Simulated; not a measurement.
Input:

Input:
```yaml
crystal:
  lattice:
    - [2.5760392405, 1.4872769489, 9.3202229632]
    - [-2.5760392405, 1.4872769489, 9.3202229632]
    - [0.0, -2.9745538978, 9.3202229632]
  atoms:
    - { symbol: W, position: [0.0894599522, 0.0894599522, 0.5860394464] }
    - { symbol: W, position: [0.5860394464, 0.0894599522, 0.0894599522] }
    - { symbol: W, position: [0.0894599522, 0.5860394464, 0.0894599522] }
    - { symbol: W, position: [0.4139605536, 0.9105400478, 0.9105400478] }
    - { symbol: W, position: [0.9105400478, 0.9105400478, 0.4139605536] }
    - { symbol: W, position: [0.9105400478, 0.4139605536, 0.9105400478] }
    - { symbol: W, position: [0.1672415516, 0.1672415516, 0.1672415516] }
    - { symbol: W, position: [0.8327584484, 0.8327584484, 0.8327584484] }
    - { symbol: W, position: [0.0, 0.0, 0.0] }
    - { symbol: W, position: [0.4548461517, 0.4548461517, 0.4548461517] }
    - { symbol: W, position: [0.5451538483, 0.5451538483, 0.5451538483] }
    - { symbol: W, position: [0.3467574277, 0.3467574277, 0.3467574277] }
    - { symbol: W, position: [0.6532425723, 0.6532425723, 0.6532425723] }
kpoints:
  mp_grid: { grid: [9, 9, 9] }
hamiltonian:
  xc: r2scan
  pseudopotentials: { paw: { folder: ./paw }, kind: paw }
scf:
  occupations: { method: gaussian, width: 0.1 }
relax:
  f_tol: 0.002
  max_steps: 60
  cell: { stress_tol: 0.015 }
output: { eigenvalues: true }
```

Output (shortened):

```
basis.fft_grid_basis auto: the FFT boxes are laid along the combinations [[1, 0, -1], [0, 1, -1], [0, 0, 1]] of the cell's own vectors, 5.152, 5.152 and 9.783 …
Pseudopotential: W, paw, valence charge 14
Functional definition: r2SCAN
Crystal: 13 atoms, lattice volume = 214.251 Å³
Basis set: ecut = 500 eV, 5451 PW (Γ), FFT grids on a1−a3, a2−a3, a3, exchange–correlation on 160×160×288 points (64 copies of the dense FFT grid, shifted against one another)
Bands: 110, of which v1, the nominal top of the filled ones, is band 91 counted from 1 (90 counted from 0)
Symmetry: 12 space group operations
Space group: R-3m (ITA 166), of the structure as read, at distance tolerance 6.0e-5 Å
k-points: 85 of 729
SCF 1 converged in 11 iterations: F = -135172.147787 eV  dr2 = 1.54e-8
relax step   1: F+E_penalty+E_count = -135172.14778746 eV  Δ(F+E_penalty+E_count) = +0.000e0 eV  max|allowed force component| = 1.424e-2 eV/Å  Δτ_max = 0.0000 Å  P = -0.002 GPa  Ω = 214.251 Å³  (11 SCF iters, dr2 threshold 1.00e-7 eV, accepted)
Crystal: 13 atoms, lattice volume = 214.213 Å³
SCF 2 converged in 7 iterations: F = -135172.147863 eV  dr2 = 8.50e-9
relax step   2: F+E_penalty+E_count = -135172.14786320 eV  Δ(F+E_penalty+E_count) = -7.574e-5 eV  max|allowed force component| = 2.853e-2 eV/Å  Δτ_max = 0.0038 Å  P = +0.021 GPa  Ω = 214.213 Å³  energy of the carried Pulay correction = +1.018e-5 eV  (7 SCF …
Crystal: 13 atoms, lattice volume = 214.229 Å³
SCF 3 converged in 5 iterations: F = -135172.147946 eV  dr2 = 2.65e-8
relax step   3: F+E_penalty+E_count = -135172.14794576 eV  Δ(F+E_penalty+E_count) = -8.256e-5 eV  max|allowed force component| = 9.946e-3 eV/Å  Δτ_max = 0.0018 Å  P = -0.003 GPa  Ω = 214.229 Å³  energy of the carried Pulay correction = +5.734e-6 eV  (5 SCF …
Crystal: 13 atoms, lattice volume = 214.224 Å³
SCF 4 converged in 6 iterations: F = -135172.147956 eV  dr2 = 2.85e-9
relax step   4: F+E_penalty+E_count = -135172.14795567 eV  Δ(F+E_penalty+E_count) = -9.906e-6 eV  max|allowed force component| = 4.549e-3 eV/Å  Δτ_max = 0.0004 Å  P = +0.001 GPa  Ω = 214.224 Å³  energy of the carried Pulay correction = +7.145e-6 eV  (6 SCF …
Crystal: 13 atoms, lattice volume = 214.228 Å³
SCF 5 converged in 7 iterations: F = -135172.147957 eV  dr2 = 1.60e-10
relax step   5: F+E_penalty+E_count = -135172.14795723 eV  Δ(F+E_penalty+E_count) = -1.558e-6 eV  max|allowed force component| = 9.511e-4 eV/Å  Δτ_max = 0.0004 Å  P = -0.007 GPa  Ω = 214.228 Å³  energy of the carried Pulay correction = +6.125e-6 eV  (7 SCF …
Crystal: 13 atoms, lattice volume = 214.228 Å³
SCF 6 converged in 4 iterations: F = -135172.147950 eV  dr2 = 8.10e-12
relax step   6: F+E_penalty+E_count = -135172.14794980 eV  Δ(F+E_penalty+E_count) = +7.429e-6 eV  max|allowed force component| = 9.477e-4 eV/Å  Δτ_max = 0.0000 Å  P = -0.007 GPa  Ω = 214.228 Å³  stress off target by 8.65e-3 GPa  SCF on the basis re-selected …
SCF converged after 4 iterations
Stability not checked: this state was not tested for a lower state beside it, because too few of the mixer's solves of this state at the end of the SCF gave a …
Free energy (F): -135172.147950 eV
Harris-Foulkes:  -135172.147950 eV  (|F-HF|=2.91e-11)
Internal energy: -135172.077965 eV  (E = F + TS)
E sigma→0 (E₀):  -135172.112957 eV
Entropy (-TS):   -0.069985 eV (-5.383 meV/atom)
Fermi energy:    21.034837 eV
--- Per-component energies (eV) ---
  E_band       = -1455.960703
  E_kinetic    = 5483.786547
  E_local      = -7775.186265  (includes V_loc(G=0)·N_el)
  E_nonlocal   = -321.295740
  E_hartree    = 3238.451991
  E_xc         = -3250.674355
  E_vxc        = -3280.091139  (∫ρ·V_xc dr)
  E_paw        = -111901.690494  (= ΣΔE_a)
  E_vpaw       = -2211.602489  (= ΣTr[D̂ρ^β])
  E_aug_tail   = 0.000824  (compensation charges beyond the density's cutoff)
  E_vtau       = 171.523585  (kinetic-family band-sum trace: ∫τ·v_τ [+ j·A + Jᵃ·Aᵃ] dr)
  E_ewald      = -20637.824473
  E_core_change = -7.645999  (= ΣΔE_core)
  E_smearing   = -0.069985  (= −TS)
  E_closure    = 0.000000  (closes the sum)
  Σ components = -135172.147950   (vs F -135172.147950, Δ=0.00e0)
--- Forces (eV/Å), atoms counted from 1 ---
  atom   1  W      0.00000000    -0.00011443    -0.00015362
  atom   2  W      0.00009910     0.00005721    -0.00015362
  atom   3  W     -0.00009910     0.00005721    -0.00015362
  atom   4  W     -0.00009910    -0.00005721     0.00015362
  atom   5  W      0.00000000     0.00011443     0.00015362
  atom   6  W      0.00009910    -0.00005721     0.00015362
  atom   7  W      0.00000000     0.00000000     0.00035079
  atom   8  W      0.00000000     0.00000000    -0.00035079
  atom   9  W      0.00000000     0.00000000     0.00000000
  atom  10  W      0.00000000     0.00000000     0.00059268
  atom  11  W      0.00000000     0.00000000    -0.00059268
  atom  12  W      0.00000000     0.00000000     0.00094767
  atom  13  W      0.00000000     0.00000000    -0.00094767
  max |Σ_I F_I| component: 4.92e-18 eV/Å
--- Stress (GPa, compression-positive) ---
       -0.008654       0.000000       0.000000
        0.000000      -0.008654       0.000000
        0.000000       0.000000      -0.004565
  P = ⅓ Tr σ = -0.0073 GPa (-0.073 kbar)
--- Band table (eV; the first three rows and the last of 85) ---
  k-point 0: bands = ["-55.2086", "-55.1860", "-55.0455", "-55.0099", "-54.6243", "-54.5791", "-54.5574", "-54.4954", "-54.4098", "-54.3500", "-54.3500", "-54.3500", "-54.3500", "-19.5513", "-19.4880", "-18.9470", "-18.8659", "-18.8659", "-18.8493", …
  k-point 1: bands = ["-55.2080", "-55.1865", "-55.0445", "-55.0109", "-54.6213", "-54.5741", "-54.5549", "-54.4954", "-54.4115", "-54.3556", "-54.3537", "-54.3500", "-54.3500", "-19.5099", "-19.4441", "-18.9396", "-18.8675", "-18.8632", "-18.8336", …
  k-point 2: bands = ["-55.2061", "-55.1882", "-55.0417", "-55.0135", "-54.6142", "-54.5605", "-54.5464", "-54.4951", "-54.4175", "-54.3712", "-54.3628", "-54.3500", "-54.3500", "-19.3966", "-19.3256", "-18.9183", "-18.8624", "-18.8480", "-18.8140", …
  k-point 84: bands = ["-55.2080", "-55.1865", "-55.0445", "-55.0109", "-54.6173", "-54.5905", "-54.5346", "-54.5040", "-54.4108", "-54.3556", "-54.3537", "-54.3500", "-54.3500", "-19.5504", "-19.3905", "-18.8770", "-18.8737", "-18.8519", "-18.8169", …
--- Relaxed structure (5 steps of the walk, 5 accepted, 1 SCFs on fresh bases) ---
  F+E_penalty+E_count = -135172.14794980 eV   max|allowed force component| = 9.477e-4 eV/Å   (the final SCF, on the basis selected at the relaxed cell)
  cell:  # Å, volume = 214.2280 Å³
    - [2.576803955627713, 1.4877184574305524, 9.31371299482836]
    - [-2.576803955627713, 1.4877184574305524, 9.31371299482836]
    - [0.0, -2.975436914861105, 9.31371299482836]
  atoms:
    - { symbol: W, position: [0.08946700517107958, 0.08946700517107958, 0.5860763463919301] }
    - { symbol: W, position: [0.58607634639193, 0.08946700517107964, 0.08946700517107956] }
    - { symbol: W, position: [0.08946700517107964, 0.58607634639193, 0.08946700517107956] }
    - { symbol: W, position: [0.4139236536080702, 0.9105329948289205, 0.9105329948289206] }
    - { symbol: W, position: [0.9105329948289205, 0.9105329948289205, 0.41392365360807004] }
    - { symbol: W, position: [0.9105329948289205, 0.4139236536080702, 0.9105329948289206] }
    - { symbol: W, position: [0.1672960639274388, 0.1672960639274388, 0.1672960639274388] }
    - { symbol: W, position: [0.8327039360725613, 0.8327039360725613, 0.8327039360725613] }
    - { symbol: W, position: [0.0, 0.0, 0.0] }
    - { symbol: W, position: [0.45478497172834254, 0.45478497172834254, 0.45478497172834254] }
    - { symbol: W, position: [0.5452150282716574, 0.5452150282716574, 0.5452150282716574] }
    - { symbol: W, position: [0.34693986000247606, 0.34693986000247606, 0.34693986000247606] }
    - { symbol: W, position: [0.653060139997524, 0.653060139997524, 0.653060139997524] }
```

Cost: roughly 27 core-minutes on shared cores.

The start of the workflow was typed in or built on a structure type; neither database checked (COD, Materials Project) lists it. It is not the phase usual at ambient conditions (space group No. 229). The cell was relaxed with r²SCAN under the symmetry of its start; its stability against distortions is not shown here. The run is not spin-polarised. Scalar-relativistic: spin–orbit coupling is off unless named, which matters more the heavier the elements.

Potentials: the earlier of the program's two PAW sets. The files were generated under PBE; for other functionals the program regenerates the frozen cores, and for LDA and PBEsol the local potential too.

The program is a plane-wave DFT code.
